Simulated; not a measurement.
According to DFT-PBE with PAW potentials, In3Ru in the tetragonal phase (P4_2/mnm; In on 8j, In on 4c, Ru on 4f) relaxes to a = 7.087 Å, c = 7.365 Å. Its formation energy from the elements is -0.14 eV/atom, with no fitted shifts.

It is gapped at this level: 0.24 eV (indirect). The valence maximum lies on the A–Z line, 12 % of the way from A and the conduction minimum on the Γ–Z line, 77 % of the way from Γ (2 equivalent valleys).

The first step of the workflow began from a Materials Project structure, measured or hypothetical; the Crystallography Open Database copy checked does not list it. Whether it is the stable phase at ambient conditions was not checked. Symmetry was held in the PBE relaxation; its stability against distortions is not shown here. No spin polarisation was allowed. The references are the lowest solids computed at this level, not always the standard phases. Spin–orbit coupling is left out wherever it is not named.

Potentials: the earlier of the program's two PAW sets.
